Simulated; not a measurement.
**Pressure against volume in SmO**

The structure comes from a generated guess, relaxed at this level; another structure or a mixture of phases may lie lower.

Theory: DFT PBE, scalar-relativistic, plane waves, PAW, and for the lanthanide a 4f-in-core norm-conserving potential. Settings of the last relaxation (4-atom cell): 690 eV, 10×10×6 k points, Gaussian smearing of 0.10 eV, no spin polarisation.

```
Sm O
1.0
     4.03607    0.00000    0.00000
     0.00000    4.03607    0.00000
     0.00000    0.00000    5.70779
Sm O
2 2
Cartesian
  0.0000 2.0180 1.0968
  2.0180 0.0000 4.6110
  2.0180 2.0180 0.0000
  0.0000 0.0000 0.0000
```

The cell was set to several volumes, with shape and atoms relaxed at each where symmetry leaves them free. Pressure is positive in compression, and energies count from the lowest row. No row has a gap on its mesh.

| row | V (Å³/atom) | P (GPa) | ΔE (meV/atom) |
| --- | --- | --- | --- |
| 1 | 20.455 | 8.55 | 66.7 |
| 2 | 21.153 | 5.88 | 35.5 |
| 3 | 21.850 | ? | ? |
| 4 | 22.547 | 1.66 | 3.5 |
| 5 | 23.245 | 0.01 | 0.0 |
| 6 | 23.942 | -1.43 | 3.1 |
| 7 | 24.639 | -2.60 | 11.9 |
| 8 | 25.569 | -3.87 | 30.6 |

Task: Find B = −V·ΔP/ΔV from rows 4 and 6 and from rows 1 and 2, and from the two its slope B′ and its value B0 at zero pressure.

Result: Rows 4 and 6 give −(22.547 + 23.942)/2 × (-1.43 − (1.66))/(23.942 − 22.547) = 51.5 GPa at a mean pressure of 0.11 GPa. Rows 1 and 2 give −(20.455 + 21.153)/2 × (5.88 − (8.55))/(21.153 − 20.455) = 79.6 GPa at a mean pressure of 7.21 GPa. So B′ = (79.6 − 51.5)/(7.21 − (0.11)) = 3.96 and B0 = 51.5 − 3.96 × (0.11) = 51.1 GPa. A third-order Birch–Murnaghan fit to all the energies gives B0 = 50.4 GPa and B′ = 4.5.

Task: Estimate the pressure and energy of row 3.

Result: From row 5, V0 = 23.245 × (1 + (0.01)/51.1) = 23.250 Å³/atom. Murnaghan's form P = (B0/B′)·[(V0/V)^B′ − 1] gives (51.1/3.96) × [(23.250/21.850)^3.96 − 1] = 3.60 GPa; the computed pressure is 3.60 GPa, so the estimate is off by 0.00 GPa. The work of compression from row 4, with the mean of the two pressures, gives ΔE = 3.5 + (3.60 + 1.66)/2 × (22.547 − 21.850)/160.2 × 1000 = 14.9 meV/atom (1 eV/Å³ = 160.2 GPa); the computed value is 14.9 meV/atom.

All volumes keep the k mesh of the relaxed cell. A later test with randomly moved atoms came back to the same energy, though modes that don't fit the test's cell weren't probed.

The lanthanide is trivalent by construction, without f bands, f moments or other valences.

Wall time of the runs with 4 atoms in the input, where recorded: PBE fixed-volume relaxation (7 runs), 66 to 97 s each; PBE cell relaxation (2 runs), 64 s to 1.9 min each. They ran on one thread of Intel Xeon Platinum 8488C (Sapphire Rapids). Launch command: `dft run input.yaml --threads 1 --pin off --max-ram 2816MiB --backend cpu --events-out ev --progress --plain --runs-dir out`. The times give a sense of scale, and aren't a controlled comparison. The hosts were shared, and the program was a development build.
